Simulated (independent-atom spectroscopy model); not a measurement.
Calculated: angle-resolved photoelectron peak ratio of a uniform film on a substrate, with effective attenuation lengths from TPP-2M inelastic mean free paths (nominal band gaps) corrected for elastic scattering by the single-scattering albedo, Dirac-Hartree-Slater cross sections, magic-angle geometry in the dipole approximation. Angles are from the surface normal. Film Zr (6.4 g/cm³) on SiO₂ (2.2 g/cm³), photon energy 1486.7 eV, peaks Zr 3p3/2 (film) and O 1s (substrate).

Attenuation lengths: 1.97 nm for the film peak in the film, 1.67 nm for the substrate peak in the film and 2.59 nm in the substrate.

**Question.** The model is R = R∞·[1 − exp(−d/(L_f cos θ))]/exp(−d/(L_s cos θ)), with L_f and L_s the lengths of the film and substrate peaks in the film, and R∞ = 1.284 the ratio of the two bulk signals. How thick is the film?

```
emission angle (°)  film/substrate ratio
                 0                 0.416
                10                 0.424
                20                 0.448
                30                 0.495
                40                 0.576
                45                 0.637
                50                 0.720
                55                 0.836
```

**Answer.** d = 0.53 nm. At normal emission 1 − exp(−d/L_f) = 0.236 and exp(−d/L_s) = 0.728, which gives R ≈ 0.416.
